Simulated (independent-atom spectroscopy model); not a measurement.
## X-ray fluorescence of Th₂SbN₂

Material: Th₂SbN₂, density 9.163 g/cm³ (from a cell in the Crystallography Open Database). Calculated with the Sherman equation for a thick sample under monochromatic light: primary fluorescence only, ideal detector. Only a fixed set of main lines is modelled (Kα, Kβ; from Sc Lℓ, Lη, Lα, Lβ1-4,6,15, Lγ1-3; from Gd Mα and Mβ, which are rough), and Siegbahn partners within 80 eV are merged at their weighted mean. Lines under 1 keV or 0.3 % are left out.

Conditions: 22.163 keV photons, incidence 45°, take-off 45° from the surface.

| energy (keV) | assignment | relative intensity | depth (μm) |
| --- | --- | --- | --- |
| 2.996 | Th Mα1,2 | 4.0 | 1.0 |
| 3.147 | Th Mβ | 3.0 | 1.1 |
| 11.118 | Th Lℓ | 5.3 | 4.1 |
| 12.809 | Th Lα2 | 11.2 | 5.1 |
| 12.968 | Th Lα1 | 100.0 | 5.2 |
| 14.511 | Th Lη | 2.1 | 6.0 |
| 14.970 | Th Lβ6 | 2.0 | 6.3 |
| 15.619 | Th Lβ2,15 | 28.8 | 6.6 |
| 15.641 | Th Lβ4 | 6.8 | 6.6 |
| 16.202 | Th Lβ1 | 86.9 | 6.8 |
| 16.426 | Th Lβ3 | 4.6 | 4.8 |
| 18.980 | Th Lγ1 | 16.8 | 5.9 |
| 19.304 | Th Lγ2 | 1.7 | 6.1 |
| 19.505 | Th Lγ3 | 1.8 | 6.2 |

The depth is the 1/e sampling depth of each line in this geometry.

No peak is listed for Sb, N: its lines are not excited, lie outside the range or fall under the cut.
